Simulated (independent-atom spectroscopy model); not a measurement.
## X-ray reflectivity of PbS / Ag / HfO₂ / Fe / SrTiO₃

Model calculation of the specular X-ray reflectivity by Parratt recursion with Névot-Croce roughness and Henke factors; no beam divergence or background; θ is the grazing angle of incidence, not 2θ. Photon energy 17479.3 eV; layers from the top.

```
 layer  density (g/cm³)  thickness (nm)  roughness of its top (nm)
   PbS             7.51            3.34                       0.43
    Ag             9.69            2.27                       0.13
  HfO₂              8.9            18.4                       0.59
    Fe             7.78            4.82                       0.15
SrTiO₃             5.12       substrate                       0.59
```

```
θ (°)  log₁₀ R
 0.07    -0.04
 0.09    -0.05
 0.11    -0.06
 0.13    -0.08
 0.15    -0.11
 0.17    -0.18
 0.19    -0.59
 0.21    -0.89
 0.23    -1.61
 0.25    -1.53
 0.27    -2.08
 0.29    -2.57
 0.31    -2.34
 0.33    -3.72
 0.35    -2.87
 0.37    -2.88
 0.39    -3.95
 0.41    -2.79
 0.43    -2.75
 0.45    -3.24
 0.47    -2.93
 0.49    -2.77
 0.51    -3.04
 0.53    -3.16
 0.55    -2.97
 0.57    -3.11
 0.59    -3.39
 0.61    -3.29
 0.63    -3.30
 0.65    -3.64
 0.67    -3.75
 0.69    -3.60
 0.71    -3.83
 0.73    -4.34
 0.75    -4.12
 0.77    -4.09
 0.79    -4.61
 0.81    -5.03
 0.83    -4.63
 0.85    -4.89
 0.87    -6.16
 0.89    -5.39
 0.91    -5.43
 0.93    -6.18
 0.95    -5.43
 0.97    -5.30
 0.99    -5.37
 1.01    -5.11
 1.03    -5.01
 1.05    -5.11
 1.07    -5.01
 1.09    -4.85
 1.11    -4.91
 1.13    -5.07
 1.15    -4.97
 1.17    -4.88
 1.19    -4.99
 1.21    -5.17
 1.23    -5.15
 1.25    -5.10
```

The reflectivity stays below one half from 0.19° on. Away from its ends the grid shows 16 minima deeper than 0.02 in log₁₀ R, and log₁₀ R is -5.1 at 1.25°. Above the critical angle this step would barely resolve the fastest fringes.
